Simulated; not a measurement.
BN:
```yaml
crystal:
  lattice:
    - [0.00000, 3.33235, 2.16201]
    - [1.25007, 0.00000, 2.16201]
    - [1.25007, 3.33235, 0.00000]
  atoms:
    - { symbol: B, position: [0.00011, 0.00011, 0.99989] }
    - { symbol: N, position: [0.66659, 0.66659, 0.33341] }
```

Relaxed with r²SCAN+D4.

Question: Give charges and volumes of the independent atoms from Bader basins, DFT-r²SCAN+D4 with PAW potentials.

Answer: 

```tsv
atom	Bader charge (e)	Bader volume (Å³)
B1	+2.30	1.9
N2	-2.30	16.1
```

Space group Fmm2. The first step of the workflow began from a Materials Project structure, measured or hypothetical; the Crystallography Open Database copy checked does not list it. It is not the phase usual at ambient conditions (space group No. 186, 194, 216). Symmetry was held in the r²SCAN+D4 relaxation; whether a distortion lowers the energy is not shown.

Potentials: the later of the program's two PAW sets.
